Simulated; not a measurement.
With plane-wave PAW r²SCAN, AuBr in the tetragonal phase (I4_1/amd; Au on 8c, Br on 8e) relaxes to a = 7.160 Å, c = 9.198 Å. Au has 2 nearest neighbours from 2.43 Å (linear); Br has 2 nearest neighbours from 2.43 Å (bent). Against the elements it lies at -14 kJ/mol of atoms, with no fitted shifts.

The Kohn–Sham gap is 2.37 eV (direct). The valence maximum lies at Γ and the conduction minimum at Γ. HSE06 on the same cell gives 2.86 eV. Gap from r²SCAN with spin–orbit coupling: 2.09 eV. The electron mass is 0.33, 2.9, 2.9 mₑ (principal values). The hole mass is 0.22, 2.3, 2.3 mₑ (principal values).

The bulk modulus is 14.4 GPa. Bader charges are Au +0.20, Br -0.20 e.

The workflow started from an entry of the Crystallography Open Database (COD), which files this formula under 2 space groups. Its standing as an ambient phase is unchecked. The r²SCAN relaxation kept the symmetry of its start; whether a distortion lowers the energy is not shown. The references are the lowest solids computed at this level, not always the standard phases. Scalar-relativistic: spin–orbit coupling is off unless named, which matters more the heavier the elements.

Potentials: the later of the program's two PAW sets.
